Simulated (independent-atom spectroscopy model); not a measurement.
## Electron backscattering and penetration of Ni₂Mo₄C

Material: Ni₂Mo₄C, density 9.603 g/cm³ (from a DFT-relaxed cell). Monte Carlo simulation with 6000 electron tracks, free-atom Dirac elastic cross sections and the Joy-Luo stopping power; no straggling, secondaries or channelling.

Input settings:

```yaml
task: "sem"
elements: ["Ni", "Mo", "C"]
counts: [2, 4, 1]
density: 9.603   # g/cm^3
beam_energy: [15, 25, 30]   # keV
tilt: 0   # deg
```

Beam tilt 0° from the normal.

```csv
beam (keV),backscatter coefficient,mean exit energy / beam energy,depth holding 99 % of tracks (nm),median deposition depth (nm),radius holding 90 % of exits (nm)
15,0.35,0.71,590,180,330
25,0.34,0.70,1400,420,780
30,0.34,0.71,1800,570,1100
```

Run: 1.8 s of CPU time on 1 thread of Intel(R) Xeon(R) Processor @ 2.60GHz (shared host), peak memory 0.87 GiB.
